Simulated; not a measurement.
Formation energies at 0 K from DFT-PBEsol with PAW potentials, against the elements in the same set-up, with no fitted corrections:

| phase | ΔH_f (eV/atom) |
|---|---|
| Co2Si, Pnma (Co on 4c, Co on 4c, Si on 4c) | -0.537 |
| CoSi2, P6/mmm (Co on 1a, Si on 2d) | 0.233 |

Question: Is CoSi, P2_13 (Co on 4a, Si on 4a) stable against these phases and the elements? Estimate its formation energy too.

Answer: Its ΔH_f is -0.730 eV/atom. The lowest competing mixture is 0.75 Co2Si + 0.25 Si (fractions of atoms) at -0.403 eV/atom, so it lies 327 meV/atom below it and is stable within this set. The known fluorite-type CoSi2 is missing from this set. With it, the competing mixture would be Co2Si + CoSi2 and lie lower, so the true margin is smaller than the one given here.

Spin orders computed, not proven ground states: Co2Si, Pnma (Co on 4c, Co on 4c, Si on 4c) ferromagnetic. Constructed cells (a structure type filled with these elements, in neither database checked): CoSi2, P6/mmm (Co on 1a, Si on 2d). Not the usual ambient phase: CoSi2, P6/mmm (Co on 1a, Si on 2d). Began spin-polarised and lost the moments: CoSi2, P6/mmm (Co on 1a, Si on 2d). Unstable at this level: CoSi2, P6/mmm (Co on 1a, Si on 2d). All cells were relaxed under the symmetry of their starts (and spin orders); stability against distortions was not tested throughout. Rows with no word on spin ran without spin polarisation.

Potentials: the later of the program's two PAW sets.

Formation energies count from the lowest solids of the elements computed at the same level, not from gases.
